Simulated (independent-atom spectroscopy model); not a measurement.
## Sr₂Cu₂RuPb₂ClO₈: ion backscattering

Material: Sr₂Cu₂RuPb₂ClO₈, density 6.886 g/cm³ (from a DFT-relaxed cell). Calculated for a thin film: kinematic factor at the mean atomic weight, Rutherford cross section in the laboratory frame with L'Ecuyer screening, area = atoms × cross section. Energy loss, isotope splitting and nuclear resonances are left out, resolution is ideal, and atoms about as light as the ion give no peak.

Conditions: 2.3 MeV ⁴He ions, scattering angle 170°.

```
energy (keV)  assignment  relative intensity  kinematic factor  cross section (b/sr)
         834           O                 3.4            0.3625                0.0560
        1466          Cl                 2.1            0.6375                 0.280
        1791          Cu                12.6            0.7785                 0.827
        1918          Sr                21.6            0.8340                  1.42
        1965          Ru                14.5            0.8545                  1.91
        2130          Pb               100.0            0.9262                  6.58
```

Question: How do the shares of the listed intensity compare with the atomic fractions?

Answer: Pb: 64.9 % of the intensity, 12.5 % of the atoms; Sr: 14.0 % of the intensity, 12.5 % of the atoms; Ru: 9.4 % of the intensity, 6.2 % of the atoms; Cu: 8.1 % of the intensity, 12.5 % of the atoms; O: 2.2 % of the intensity, 50.0 % of the atoms; Cl: 1.4 % of the intensity, 6.2 % of the atoms. The Rutherford cross section grows roughly as Z².
